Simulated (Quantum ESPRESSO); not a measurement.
Field gradients of H₄NCl from the PAW reconstruction of the field gradient on a scalar-relativistic PBE ground state (a modified build of Quantum ESPRESSO, JTH datasets), 30 Ha, k-mesh 6×6×6 through Γ:

```
ClH4N
1.0
    3.80860     0.00000     0.00000
    0.00000     3.80860     0.00000
    0.00000     0.00000     3.80860
H N Cl
4 1 1
Cartesian
  0.57383   0.57383   3.23477
  0.57383   3.23477   0.57383
  3.23477   3.23477   3.23477
  3.23477   0.57383   0.57383
  0.00000   0.00000   0.00000
  1.90430   1.90430   1.90430
```
The cell was made here from a computed Materials Project entry: H1 and its equivalents moved by 0.04 Å along (-0.58, -0.58, 0.58), space group kept. The parent is H4NCl in P-43m; whether this form has been observed was not checked. Stability against distortions was not tested.

Vzz is the sum of three terms, each taken along its main axis: the smooth valence density, the ions (nucleus and frozen core) with the augmentation charges of all other spheres, and the all-electron minus smooth density in the atom's own sphere. The split hangs on the datasets.  Cores are frozen. Against all-electron runs on small test molecules, this scheme's |Vzz| missed by −3 to +1 % on H.

```csv
site,smooth valence density,ions and other spheres,own sphere,Vzz (a.u.)
"H (atoms 1, 2, 3, 4)",-1.226,1.615,___,___
```

Question: Fill in the missing entries.

Answer: 
- H (atoms 1, 2, 3, 4), own sphere: -0.004
- H (atoms 1, 2, 3, 4), Vzz (a.u.): 0.385
